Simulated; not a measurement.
Al$_{4}$C$_{3}$ in space group R-3m (No. 166; Al on 6c, Al on 6c, C on 6c, C on 3a), PBEsol in a plane-wave PAW code. The conduction-band minimum lies at L, with 3 equivalent valleys. Second derivatives d²E/dk² of the lowest band at one valley (eV·Å²), along Cartesian directions:

```csv
direction,d²E/dk²
[100],39.62
[010],15.12
[001],12.59
[110],27.39
[101],26.14
[011],9.949
```

Q: Find the principal effective masses, the density-of-states mass and the conductivity mass.

A: Off-diagonal terms follow from H_xy = H[110] − (H_xx + H_yy)/2, and m*/mₑ = 7.620 eV·Å² over each eigenvalue: 0.19, 0.42, 0.78. One valley's DOS mass (m₁m₂m₃)^(1/3) = 0.40, conductivity mass 3/(Σ 1/mᵢ) = 0.34 mₑ.

Q: What effective density of states Nc follows at 300 K for parabolic valleys?

A: Nc = 2.509e19 × 3 × (0.40)^(3/2) ≈ 1.9e19 cm⁻³.

The first step of the workflow began from a Materials Project structure, measured or hypothetical; the Crystallography Open Database files this formula in space group No. 166, but the cells were not matched. Its standing as an ambient phase is unchecked. Symmetry was held in the PBEsol relaxation; its stability against distortions is not shown here.

Potentials: the later of the program's two PAW sets.

Edges and masses are those of Kohn–Sham bands, whose gap is no quasiparticle gap.
